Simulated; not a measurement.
## ScGaS and its competing phases

The calculation used DFT PBE, scalar-relativistic, plane waves, PAW. Settings: cutoff 420 eV, Γ-centred meshes spaced at most about 0.3 Å⁻¹, and about 0.25 Å⁻¹ or finer for metals (2π included), Gaussian smearing. No spin polarisation.

Energies over the elements count from the elements' standard structures at the same level, with no fitted energy shifts.

All energies are static (0 K, no zero-point motion). The reference form of S is held partly by dispersion forces, which this level lacks.

The competitors are the elements and 11 reference phases of this chemical system (from databases or known types, among them Ga2S3, GaS, Sc2S3, Sc3Ga, Sc3Ga2, Sc3Ga5, Sc5Ga3, ScGa), relaxed at the same level; other known phases may be missing.

The candidate was reached from: random cell.

```cif
data_structure
_symmetry_space_group_name_H-M 'P 1'
_symmetry_Int_Tables_number 1
_cell_length_a 4.1036
_cell_length_b 4.1036
_cell_length_c 4.7715
_cell_angle_alpha 90.000
_cell_angle_beta 90.000
_cell_angle_gamma 90.000
_cell_volume 80.35
loop_
_atom_site_label
_atom_site_type_symbol
_atom_site_fract_x
_atom_site_fract_y
_atom_site_fract_z
_atom_site_occupancy
Sc1 Sc 0.00000 0.00000 0.00000 1
Ga1 Ga 0.50000 0.50000 0.00000 1
S1 S 0.00000 0.00000 0.50000 1
```

The lowest competing mixture at this composition:

| phase | space group | source | share of atoms | ΔE_f (eV/atom) |
| --- | --- | --- | --- | --- |
| ScGa3 | Pm-3m (No. 221) | COD | 0.4444 | -0.498 |
| Sc2S3 | Fddd (No. 70) | Materials Project | 0.5556 | -1.936 |

Task: What are the hull's energy here, the candidate's formation energy and its margin?

Result: The hull lies at -1.297 eV/atom, the weighted sum of the last column. The candidate has -0.448 eV/atom, which is 0.85 eV/atom above it. The candidate matches no cell in the subsets of the Crystallography Open Database and the Materials Project at hand. A phase this far over the hull is unlikely to be made.
